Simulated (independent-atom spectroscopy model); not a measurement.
# X-ray reflectivity of ZnO / Si

Calculated: specular X-ray reflectivity by Parratt recursion with Névot-Croce roughness and Henke factors; no beam divergence or background; θ is the grazing angle of incidence, not 2θ. Photon energy 17479.3 eV; layers from the top.

```csv
layer,density (g/cm³),thickness (nm),roughness of its top (nm)
ZnO,5.22,25.7,0.44
Si,2.33,substrate,0.83
```

| θ (°) | log₁₀ R |
| --- | --- |
| 0.07 | -0.02 |
| 0.09 | -0.03 |
| 0.11 | -0.04 |
| 0.13 | -0.07 |
| 0.15 | -0.22 |
| 0.17 | -1.37 |
| 0.19 | -0.98 |
| 0.21 | -1.82 |
| 0.23 | -1.77 |
| 0.25 | -1.67 |
| 0.27 | -2.32 |
| 0.29 | -2.47 |
| 0.31 | -2.16 |
| 0.33 | -2.47 |
| 0.35 | -3.13 |
| 0.37 | -2.71 |
| 0.39 | -2.68 |
| 0.41 | -3.14 |
| 0.43 | -3.38 |
| 0.45 | -3.05 |
| 0.47 | -3.16 |
| 0.49 | -3.64 |
| 0.51 | -3.61 |
| 0.53 | -3.41 |
| 0.55 | -3.59 |
| 0.57 | -4.00 |
| 0.59 | -3.86 |
| 0.61 | -3.76 |
| 0.63 | -3.97 |
| 0.65 | -4.27 |
| 0.67 | -4.13 |
| 0.69 | -4.09 |
| 0.71 | -4.32 |
| 0.73 | -4.51 |
| 0.75 | -4.41 |
| 0.77 | -4.42 |
| 0.79 | -4.62 |
| 0.81 | -4.75 |
| 0.83 | -4.69 |
| 0.85 | -4.73 |

The reflectivity stays below one half from 0.17° on. Away from its ends the grid shows 10 minima deeper than 0.02 in log₁₀ R, and log₁₀ R is -4.7 at 0.85°. Above the critical angle this step would barely resolve the fastest fringes.
